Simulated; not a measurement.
Question: MgSe (wurtzite, space group No. 186) is relaxed with DFT-LDA with PAW potentials. What lattice parameters of the conventional cell result?

Answer: a = 4.172 Å, c = 6.715 Å.

Question: Give the free coordinates with the occupied sites.

Answer: In one choice of origin and axes:

| atom | site | symmetry | x | y | z |
|---|---|---|---|---|---|
| Mg | 2b | 3m. | 0.6667 | 0.3333 | 0.4978 |
| Se | 2b | 3m. | 0.3333 | 0.6667 | 0.3772 |

Question: Is it a metal or does it have a gap at this level?

Answer: A gap of 2.55 eV, direct.

Space group P6_3mc (wurtzite). The workflow started from a Materials Project entry (that database holds measured and hypothetical structures alike); the Crystallography Open Database copy checked does not list it. COD files the formula under space group No. 225. Whether it is the stable phase at ambient conditions was not checked. The LDA relaxation kept the symmetry of its start; whether a distortion lowers the energy is not shown. Scalar-relativistic: spin–orbit coupling is off unless named, which matters more the heavier the elements.

Potentials: the earlier of the program's two PAW sets. The files were generated under PBE; for other functionals the program regenerates the frozen cores, and for LDA and PBEsol the local potential too.
